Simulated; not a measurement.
# NaTl-type PaPd

Computed with an electronic-structure code (plane waves, PAW, 420 eV cutoff): PBEsol, scalar-relativistic, collinear spin, Γ-centred 8×8×8 mesh, 0.05 eV Gaussian smearing. The datasets are the program's generated set soft_2.

```cif
data_structure
_symmetry_space_group_name_H-M 'P 1'
_symmetry_Int_Tables_number 1
_cell_length_a 4.7411
_cell_length_b 4.7411
_cell_length_c 4.7411
_cell_angle_alpha 60.000
_cell_angle_beta 60.000
_cell_angle_gamma 60.000
_cell_volume 75.36
loop_
_atom_site_label
_atom_site_type_symbol
_atom_site_fract_x
_atom_site_fract_y
_atom_site_fract_z
_atom_site_occupancy
Pa1 Pa 0.75000 0.75000 0.75000 1
Pa2 Pa 0.50000 0.50000 0.50000 1
Pd1 Pd 0.00000 0.00000 0.00000 1
Pd2 Pd 0.25000 0.25000 0.25000 1
```

The structure was built from a prototype; whether the compound forms in it isn't claimed.

Magnetic state: ferromagnetic, site spin moments Pa 0.77 μB.

Which orbitals carry the states at the Fermi level, and how many states are there?

Within 0.1 eV of it: Pa 5f 78 %, Pa 6d 13 % (shares among the projected shells; no valence p shell of Pa is among them). The Fermi level sits on a steep edge: the density of states is 4.0, 5.6 and 11.2 states/eV per cell at −0.1, 0 and +0.1 eV.

Density of states (tetrahedra, averaged over 0.5 eV; states/eV per cell of 4 atoms; energy in eV from the Fermi level):

| E (eV) | DOS |
| --- | --- |
| -5.60 | 1.7 |
| -5.10 | 7.0 |
| -4.60 | 11.4 |
| -4.10 | 6.3 |
| -3.60 | 5.1 |
| -3.10 | 8.0 |
| -2.60 | 6.6 |
| -2.10 | 1.8 |
| -1.60 | 3.5 |
| -1.10 | 3.4 |
| -0.60 | 1.1 |
| -0.10 | 6.8 |
| 0.40 | 9.3 |
| 0.90 | 8.0 |
| 1.40 | 9.2 |
| 1.90 | 12.8 |
| 2.40 | 9.3 |
| 2.90 | 6.6 |
| 3.40 | 4.5 |
| 3.90 | 3.4 |
| 4.40 | 2.2 |
| 4.90 | 1.9 |

Scalar-relativistic only: spin–orbit splittings of the heavy atoms' levels are missing. The run wasn't fully tested for a lower electronic state. Site moments are of spin, integrated over atomic spheres. No antiparallel order was tried.

The run behind this (4 atoms in its input, 2 SCF iterations) needed 21 s on 4 threads (processor not recorded). The program was a development build.
